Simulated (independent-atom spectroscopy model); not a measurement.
X-ray reflectivity of HfN / Si

Calculated: specular X-ray reflectivity by Parratt recursion with Névot-Croce roughness and Henke factors; no beam divergence or background; θ is the grazing angle of incidence, not 2θ. Photon energy 17479.3 eV; layers from the top.

```tsv
layer	density (g/cm³)	thickness (nm)	roughness of its top (nm)
HfN	12.39	4.93	0.8
Si	2.33	substrate	0.64
```

```
θ (°)  log₁₀ R
  0.1    -0.05
 0.15    -0.24
  0.2    -0.46
 0.25    -0.78
  0.3    -1.21
 0.35    -1.75
  0.4    -2.51
 0.45    -4.04
  0.5    -3.68
 0.55    -3.28
  0.6    -3.29
 0.65    -3.48
  0.7    -3.82
 0.75    -4.31
  0.8    -5.03
 0.85    -5.83
  0.9    -5.57
 0.95    -5.43
    1    -5.52
 1.05    -5.74
  1.1    -6.08
 1.15    -6.51
  1.2    -6.98
 1.25    -7.36
  1.3    -7.55
 1.35    -7.70
  1.4    -7.91
 1.45    -8.19
  1.5    -8.53
 1.55    -8.90
```

The reflectivity stays below one half from 0.2° on. Away from its ends the grid shows 2 minima deeper than 0.02 in log₁₀ R, and log₁₀ R is -8.9 at 1.55°.
